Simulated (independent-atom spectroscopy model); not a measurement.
Calculated thin-foil intensities (RBEB ionisation, xraylib yields and rates) for an ideal detector. Only a fixed set of main lines is modelled (Kα, Kβ; from Sc Lℓ, Lη, Lα, Lβ1-4,6,15, Lγ1-3; from Gd Mα and Mβ, which are rough), and Siegbahn partners within 80 eV are merged at their weighted mean. Lines under 0.5 % are left out. Conditions: 80 keV beam, spectrum up to 40 keV.

Problem. Which composition gives this spectrum?

| energy (keV) | relative intensity |
| --- | --- |
| 0.395 | 10.4 |
| 0.401 | 3.7 |
| 0.452 | 25.3 |
| 0.458 | 9.4 |
| 0.525 | 92.3 |
| 0.529 | 3.5 |
| 1.041 | 9.6 |
| 4.509 | 100.0 |
| 4.932 | 13.0 |

In this model the signal per atom, relative to the largest, is 1.00 for the peak at 4.509, 0.568 for the peak at 0.525, 0.765 for the peak at 1.041.

A. NaTi₈O₁₃
B. Na₄Ti₇O₁₆
C. Na₃Ti₈O₁₆
D. Na₂TiO₃

Solution. A. Assignments: 0.395 Ti Lℓ, 0.401 Ti Lη, 0.452 Ti Lα1,2, 0.458 Ti Lβ1, 0.525 O Kα1,2, 0.529 Ti Lβ3,4, 1.041 Na Kα1,2, 4.509 Ti Kα1,2, 4.932 Ti Kβ1,3. Intensity over signal per atom gives Ti 100.0/1.00 ≈ 100, O 92.3/0.568 ≈ 160, Na 9.6/0.765 ≈ 12, in the ratio 8 : 13 : 1.
